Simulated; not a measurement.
InAs (wurtzite, P6_3mc) is relaxed with plane-wave PAW LDA. What lattice parameters of the conventional cell result?

a = 4.250 Å, c = 6.989 Å.

Give the free coordinates with the occupied sites.

In one choice of origin and axes:

```json
[
 {"atom": "In", "site": "2b", "symmetry": "3m.", "x": "0.3333", "y": "0.6667", "z": "0.0006"},
 {"atom": "As", "site": "2b", "symmetry": "3m.", "x": "0.3333", "y": "0.6667", "z": "0.3749"}
]
```

Is it a metal or does it have a gap at this level?

No gap at this level.

The first step of the workflow began from a Materials Project structure, measured or hypothetical; the Crystallography Open Database copy checked does not list it. It is not the phase usual at ambient conditions (space group No. 216). Symmetry was held in the LDA relaxation; whether a distortion lowers the energy is not shown. Scalar-relativistic: spin–orbit coupling is off unless named, which matters more the heavier the elements.

Potentials: the later of the program's two PAW sets.
